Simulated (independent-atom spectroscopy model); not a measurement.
CsHgSbSe₃: ion backscattering

Material: CsHgSbSe₃, density 5.629 g/cm³ (from a DFT-relaxed cell). Calculated for a thin film: kinematic factor at the mean atomic weight, Rutherford cross section in the laboratory frame with L'Ecuyer screening, area = atoms × cross section. Energy loss, isotope splitting and nuclear resonances are left out, resolution is ideal, and atoms about as light as the ion give no peak.

Conditions: 2 MeV ⁴He ions, scattering angle 150°.

```tsv
energy (keV)	assignment	relative intensity	kinematic factor	cross section (b/sr)
1655	Se	54.6	0.8275	1.70
1769	Sb	40.9	0.8845	3.83
1787	Cs	47.5	0.8937	4.45
1856	Hg	100.0	0.9282	9.36
```

Task: How do the shares of the listed intensity compare with the atomic fractions?

Result: Hg: 41.1 % of the intensity, 16.7 % of the atoms; Se: 22.5 % of the intensity, 50.0 % of the atoms; Cs: 19.6 % of the intensity, 16.7 % of the atoms; Sb: 16.8 % of the intensity, 16.7 % of the atoms. The Rutherford cross section grows roughly as Z².
